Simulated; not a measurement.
An input:

Input:
```yaml
crystal:
  lattice:
    - [-1.3602012453, 1.8978398988, 4.1842363882]
    - [1.3602012453, -1.8978398988, 4.1842363882]
    - [1.3602012453, 1.8978398988, -4.1842363882]
  atoms:
    - { symbol: V, position: [0.0, 0.0, 0.0] }
    - { symbol: Pt, position: [0.660431308, 0.660431308, 0.0] }
    - { symbol: Pt, position: [0.339568692, 0.339568692, 0.0] }
kpoints:
  mp_grid: { grid: [18, 18, 18] }
  band_path:
    path:
      - [[0.0, 0.0, 0.0], [0.5, 0.5, -0.5], [0.2764188507, 0.7235811493, -0.2764188507]]  # Γ-X-F_2
      - [[-0.2764188507, 0.2764188507, 0.2764188507], [0.0, 0.0, 0.0], [0.3014312086, -0.3014312086, 0.3014312086]]  # Σ_0-Γ-Y_0
      - [[0.6985687914, 0.3014312086, -0.3014312086], [0.5, 0.5, -0.5]]  # U_0-X
      - [[0.0, 0.0, 0.0], [0.0, 0.5, 0.0], [0.25, 0.25, 0.25], [0.5, 0.0, 0.0], [0.0, 0.0, 0.0], [0.0, 0.0, 0.5], [0.25, 0.25, 0.25]]  # Γ-R-W-S-Γ-T-W
    npoints: 10
hamiltonian:
  xc: r2scan
  pseudopotentials: { kind: paw }
scf:
  n_extra_bands: 8
  convergence: { dr2_threshold: 0.0000000001 }
  occupations: { method: gaussian, width: 0.1 }
checkpoint: { write: metal.run }
output:
  forces: true
  stress: true
  eigenvalues: true
  cutoff_correction: 700 eV
  dos:
    e_range: [-15.0, 12.0]
    de: 0.05
    nscf_kmesh: { grid: [28, 28, 28] }
    projected: { site_lists: { cell: [Pt, V] } }
```

### Question
How many symmetry operations and irreducible k-points will the run report?

### Answer
8 operations, 865 of 5832 k-points.

### Question
With a cutoff of 500 eV, how many plane waves at Γ?

### Answer
1073.

It took roughly 8 core-minutes on shared server cores.

Space group Immm. The first step of the workflow began from a Materials Project structure, measured or hypothetical; the Crystallography Open Database files this formula in space group No. 71, but the cells were not matched. Its standing as an ambient phase is unchecked. The r²SCAN relaxation kept the symmetry of its start; its stability against distortions is not shown here. No spin polarisation was allowed. Scalar-relativistic: spin–orbit coupling is off unless named, which matters more the heavier the elements.

Potentials: the later of the program's two PAW sets.

The program is a plane-wave DFT code.
